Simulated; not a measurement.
GaAs (space group P4/mmm)

```xyz
2
Lattice="2.6705 0.0000 0.0000 0.0000 2.6742 0.0000 0.0000 0.0000 5.3484" Properties=species:S:1:pos:R:3 pbc="T T T"
Ga     0.0000     0.0000     2.6742
As     0.0000     0.0000     0.0000
```

The slice is a (001) plane (indices of the conventional cell) through the point (0.000, 0.000, 0.500) (fractional), spanned by u = [100] and v = [010] in vectors of this cell: u (2.67 Å) and v (2.67 Å, at 90° to u). It covers one period; positions are fractions (u, v).

All values below come from PBEsol (plane waves to 420 eV, PAW, scalar-relativistic). k mesh 17×17×9. Inside the PAW spheres the values are not all-electron values, and peaks at nuclei hang on which shells count as valence. GaAs was relaxed with its symmetry unable to fall. The relaxation of GaAs began in Pmm2 and ended in this group. This structure of GaAs comes from the Materials Project and wasn't matched to a measured cell, so whether it has been observed is unchecked; the measured ambient cells at hand have space group No. 216.

Three fields on this plane, each scaled to ten steps between its own extremes (0 low, 9 high; the total valence density on a logarithmic scale, the potential cut 8 eV below its top; x marks points blanked near nuclei; v = 0 in the bottom row):

Map A
```
|xxxxxxxxxxx3589853xxxxxxxxxx|
|xxxxxxxxxxx3589853xxxxxxxxxx|
|xxxxxxxxxxx3689863xxxxxxxxxx|
|xxxxxxxxxx136898631xxxxxxxxx|
|xxxxxxxxxx246888642xxxxxxxxx|
|xxxxxxxxx12467876421xxxxxxxx|
|xxxxxxxx0135677765310xxxxxxx|
|xxxxxxx012456656654210xxxxxx|
|xxxxxx11245554445554211xxxxx|
|xxxx122345543333345543221xxx|
|2233344555432212234555443332|
|5556666665321101123566666655|
|8888887764321000123467788888|
|9999988754310000013457889999|
|8888887764321000123467788888|
|5556666665321101123566666655|
|2233344555432212234555443332|
|xxxx122345543333345543221xxx|
|xxxxxx11245554445554211xxxxx|
|xxxxxxx012456656654210xxxxxx|
|xxxxxxxx0135677765310xxxxxxx|
|xxxxxxxxx12467876421xxxxxxxx|
|xxxxxxxxxx246888642xxxxxxxxx|
|xxxxxxxxxx136898631xxxxxxxxx|
|xxxxxxxxxxx3689863xxxxxxxxxx|
|xxxxxxxxxxx3589853xxxxxxxxxx|
|xxxxxxxxxxx3589853xxxxxxxxxx|
|xxxxxxxxxxx2589852xxxxxxxxxx|
```

Map B
```
|xxxxxxxxxxx9877789xxxxxxxxxx|
|xxxxxxxxxxx9877789xxxxxxxxxx|
|xxxxxxxxxxx9777779xxxxxxxxxx|
|xxxxxxxxxx987666789xxxxxxxxx|
|xxxxxxxxxx876555678xxxxxxxxx|
|xxxxxxxxx97655555679xxxxxxxx|
|xxxxxxxx9765444445679xxxxxxx|
|xxxxxxx986543333345689xxxxxx|
|xxxxxx97654332223345679xxxxx|
|xxxx987654322111223456789xxx|
|9998876543221111122345678899|
|8887765433211000112334567788|
|7777655432110000011234556777|
|7776654432110000011234456677|
|7777655432110000011234556777|
|8887765433211000112334567788|
|9998876543221111122345678899|
|xxxx987654322111223456789xxx|
|xxxxxx97654332223345679xxxxx|
|xxxxxxx986543333345689xxxxxx|
|xxxxxxxx9765444445679xxxxxxx|
|xxxxxxxxx97655555679xxxxxxxx|
|xxxxxxxxxx876555678xxxxxxxxx|
|xxxxxxxxxx987666789xxxxxxxxx|
|xxxxxxxxxxx9777779xxxxxxxxxx|
|xxxxxxxxxxx9877789xxxxxxxxxx|
|xxxxxxxxxxx9877789xxxxxxxxxx|
|xxxxxxxxxxx9877789xxxxxxxxxx|
```

Map C
```
|xxxxxxxxxxx0234320xxxxxxxxxx|
|xxxxxxxxxxx0234320xxxxxxxxxx|
|xxxxxxxxxxx0344430xxxxxxxxxx|
|xxxxxxxxxx013454310xxxxxxxxx|
|xxxxxxxxxx034555430xxxxxxxxx|
|xxxxxxxxx02456665420xxxxxxxx|
|xxxxxxxx0135677765310xxxxxxx|
|xxxxxxx013567777765310xxxxxx|
|xxxxxx01356778887765310xxxxx|
|xxxx002356788898887653200xxx|
|0000234567889999988765432000|
|2223345677899999998776543322|
|3334456778899999998877654433|
|3444556778999999999877655444|
|3334456778899999998877654433|
|2223345677899999998776543322|
|0000234567889999988765432000|
|xxxx002356788898887653200xxx|
|xxxxxx01356778887765310xxxxx|
|xxxxxxx013567777765310xxxxxx|
|xxxxxxxx0135677765310xxxxxxx|
|xxxxxxxxx02456665420xxxxxxxx|
|xxxxxxxxxx034555430xxxxxxxxx|
|xxxxxxxxxx013454310xxxxxxxxx|
|xxxxxxxxxxx0344430xxxxxxxxxx|
|xxxxxxxxxxx0234320xxxxxxxxxx|
|xxxxxxxxxxx0234320xxxxxxxxxx|
|xxxxxxxxxxx0233320xxxxxxxxxx|
```

Problem. Assign the maps to these fields: electron localisation function (ELF); valence electron density; electrostatic potential energy of an electron, from the cell's mean.

Solution. A is the electron localisation function (ELF); B is the valence electron density; C is the electrostatic potential energy of an electron, from the cell's mean.
